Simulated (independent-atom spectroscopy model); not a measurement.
Calculated thin-foil intensities (RBEB ionisation, xraylib yields and rates) for an ideal detector. Only a fixed set of main lines is modelled (Kα, Kβ; from Sc Lℓ, Lη, Lα, Lβ1-4,6,15, Lγ1-3; from Gd Mα and Mβ, which are rough), and Siegbahn partners within 80 eV are merged at their weighted mean. Lines under 0.5 % are left out. Conditions: 200 keV beam, spectrum up to 10 keV.

Task: Every element of the compound shows at least one peak. Which elements are present, and in what ratio?

| energy (keV) | relative intensity |
| --- | --- |
| 0.395 | 5.9 |
| 0.401 | 2.1 |
| 0.452 | 14.4 |
| 0.458 | 5.3 |
| 0.529 | 2.0 |
| 2.195 | 100.0 |
| 2.281 | 53.3 |
| 4.509 | 65.4 |
| 4.932 | 8.5 |
| 8.722 | 3.3 |
| 9.899 | 6.6 |
| 9.989 | 57.9 |

In this model the signal per atom, relative to the largest, is 0.654 for the peak at 4.509, 1.00 for the peak at 2.195.

Result: TiHg. Assignments: 0.395 Ti Lℓ, 0.401 Ti Lη, 0.452 Ti Lα1,2, 0.458 Ti Lβ1, 0.529 Ti Lβ3,4, 2.195 Hg Mα1,2, 2.281 Hg Mβ, 4.509 Ti Kα1,2, 4.932 Ti Kβ1,3, 8.722 Hg Lℓ, 9.899 Hg Lα2, 9.989 Hg Lα1. Intensity over signal per atom gives Ti 65.4/0.654 ≈ 100, Hg 100.0/1.00 ≈ 100, in the ratio 1 : 1.
